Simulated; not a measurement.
ScZn, DFT, r2SCAN, PAW with the program's default frozen-core files, scalar-relativistic, run on 1 thread of Intel(R) Xeon(R) Processor @ 2.50GHz (Skylake/Cascade Lake) on a shared host.

The structure comes from a relaxation in the same program, started in the CsCl type. Whether it is a known phase or the ground state wasn't checked. The listed cell was then made from it by scaling, straining or moving an atom.

Command: `dft run input.yaml --threads 1 --pin off --max-ram 2048MiB --backend cpu --events-out ev --progress --plain --runs-dir out`

```yaml
crystal:
  lattice:
    - [3.3077704921, 0.0, 0.0]
    - [0.0, 3.3077704921, 0.0]
    - [0.0, 0.0, 3.3077704921]
  atoms:
    - { symbol: Sc, position: [0.0, 0.0, 0.0] }
    - { symbol: Zn, position: [0.5, 0.5, 0.5] }
kpoints:
  mp_grid: { grid: [11, 11, 11] }
scf:
  occupations: { method: fermi_dirac, width: 0.05 }
hamiltonian:
  xc: r2scan
  pseudopotentials: { kind: paw }
output:
  forces: true
  stress: true
  eigenvalues: true
  efg: { contact_densities: true }
  write_density: true
  write_potential: true
  elf: true
  volumetric_format: npy
```

Question: How large is the problem that the program sets up?

Answer: 56 irreducible k-points, 925 plane waves at Γ, 16 bands.

Question: About how long does it take, and how much memory does it use?

Answer: 21 s of wall time for 7 SCF iterations, with a peak of 0.46 GiB. Times on shared machines scatter by tens of per cent.

Question: And the same cell and mesh by full-potential LAPW, asked for forces, stress, eigenvalues, on the same hardware?

Answer: 45 s, peak memory 0.46 GiB.
